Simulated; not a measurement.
**Property card for Sb**

Sb:
```yaml
crystal:
  lattice:
    - [-3.28983, 3.28983, 3.28983]
    - [3.28983, -3.28983, 3.28983]
    - [3.28983, 3.28983, -3.28983]
  atoms:
    - { symbol: Sb, position: [0.69312, 0.00000, 0.00000] }
    - { symbol: Sb, position: [0.00000, 0.69312, 0.00000] }
    - { symbol: Sb, position: [0.00000, 0.00000, 0.69312] }
    - { symbol: Sb, position: [0.30688, 0.30688, 0.30688] }
```

Space group I-43m (No. 217); conventional cell a = 6.580 Å, b = 6.580 Å, c = 6.580 Å, α = 90.00°, β = 90.00°, γ = 90.00°.

Method: the unnamed program at the LDA level (PAW). Structure relaxed to zero pressure with the same functional. Other levels are named where they apply.

Cell and energy:

```yaml
volume_per_atom: 35.61 Å³
density: 5.68 g/cm³
```

Electronic structure:

```yaml
band_gap: 0.20 eV (direct)
valence_band_maximum: at Γ
conduction_band_minimum: at Γ
Electron effective mass, band 1 of 3 at the edge: 0.38 along [100], 0.38 along [110], 1.2 along [111] (mₑ)
Electron effective mass, band 2 of 3 at the edge: 0.38 along [100], 0.085 along [110], 0.041 along [111] (mₑ)
Electron effective mass, band 3 of 3 at the edge: 0.023 along [100], 0.028 along [110], 0.041 along [111] (mₑ)
Hole effective mass, band 1 of 2 at the edge: 4.8 along [100], 0.090 along [110], 0.046 along [111] (mₑ)
Hole effective mass, band 2 of 2 at the edge: 0.023 along [100], 0.031 along [110], 0.046 along [111] (mₑ)
```

Mechanics:

```yaml
Elastic constants (relaxed ions, GPa): C11 = 17.8, C12 = 11.5, C44 = 11.1
mechanical_stability: stable (all eigenvalues of C positive)
hill_bulk_and_shear_moduli: 13.6 and 6.7 GPa
Young's modulus: 17.4 GPa
Poisson's ratio: 0.29
debye_temperature_from_the_elastic_constants: 110 K
```

Phonons:

```yaml
highest_zone_centre_frequency: 197 cm^-1
zone_centre_stability: no imaginary mode at Γ
```

The start of the workflow was typed in or built on a structure type; neither database checked (COD, Materials Project) lists it. It is not the phase usual at ambient conditions (space group No. 166). The LDA relaxation kept the symmetry of its start. A crystal of weakly bound molecules computed without a dispersion correction: the cell and the soft elastic constants depend strongly on that. Spin–orbit coupling is left out wherever it is not named.

Potentials: the earlier of the program's two PAW sets. The files were generated under PBE; for other functionals the program regenerates the frozen cores, and for LDA and PBEsol the local potential too.
